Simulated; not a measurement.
A starting guess for RbCl:

```yaml
crystal:
  lattice:
    - [0.00000, 3.28950, 3.28950]
    - [3.28950, 0.00000, 3.28950]
    - [3.28950, 3.28950, 0.00000]
  atoms:
    - { symbol: Rb, position: [0.00000, 0.00000, 0.00000] }
    - { symbol: Cl, position: [0.50000, 0.50000, 0.50000] }
```

### Question
What pressure does PBEsol (plane waves, PAW) find here?

### Answer
-0.3 GPa.

### Question
Cell and atoms are relaxed under the start's symmetry. What changes?

### Answer
The volume shrinks by 1.7 % and the energy changes by 0 meV/atom; space group Fm-3m. Structure at the end of this first relaxation, on a coarse k-mesh:
```yaml
crystal:
  lattice:
    - [0.00000, 3.27128, 3.27128]
    - [3.27128, 0.00000, 3.27128]
    - [3.27128, 3.27128, 0.00000]
  atoms:
    - { symbol: Rb, position: [0.00000, 0.00000, 0.00000] }
    - { symbol: Cl, position: [0.50000, 0.50000, 0.50000] }
```

The cell was relaxed with PBEsol under the symmetry of its start.

Potentials: the later of the program's two PAW sets.
